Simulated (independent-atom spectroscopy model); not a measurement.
## CsSrBr₃: microprobe k-ratios

Material: CsSrBr₃, density 3.711 g/cm³ (from a DFT-relaxed cell). k-ratios are calculated against notional pure-element standards by Monte Carlo with 8000 tracks; absorption is included, secondary fluorescence is not, and H to Be give no line.

Beam 20 keV at normal incidence, take-off angle 52.5°.

```tsv
line	mass share (%)	k-ratio	k / mass fraction	escaping fraction	mean depth (nm)
Cs Lα	28.9	0.262	0.91	0.86	690
Sr Lα	19.0	0.102	0.54	0.40	780
Br Lα	52.1	0.392	0.75	0.52	790
```

Run: 2.5 s of CPU time on 1 thread of Intel(R) Xeon(R) Processor @ 2.60GHz (shared host), peak memory 0.87 GiB. The time includes the standards where they had not yet been cached.
